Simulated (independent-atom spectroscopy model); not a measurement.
# Ion backscattering of Ca₇Mg₆Si₁₄

Material: Ca₇Mg₆Si₁₄, density 2.229 g/cm³ (from a DFT-relaxed cell). Simulated ion backscattering from a thin film (Rutherford cross sections with L'Ecuyer screening, mean atomic weights, no energy loss or resonances); ideal resolution, and atoms about as light as the ion give no peak.

Input settings:

```yaml
task: "rbs"
elements: ["Ca", "Mg", "Si"]
counts: [7, 6, 14]
density: 2.229   # g/cm^3
ion: "He"
ion_energy: 2.0   # MeV
scattering_angle: 160   # deg
```

Conditions: 2 MeV ⁴He ions, scattering angle 160°.

```csv
energy (keV),assignment,relative intensity,kinematic factor,cross section (b/sr)
1049,Mg,29.9,0.5247,0.188
1146,Si,96.2,0.5731,0.259
1356,Ca,100.0,0.6779,0.539
```

Q: How do the shares of the listed intensity compare with the atomic fractions?

A: Ca: 44.2 % of the intensity, 25.9 % of the atoms; Si: 42.5 % of the intensity, 51.9 % of the atoms; Mg: 13.2 % of the intensity, 22.2 % of the atoms. The Rutherford cross section grows roughly as Z².
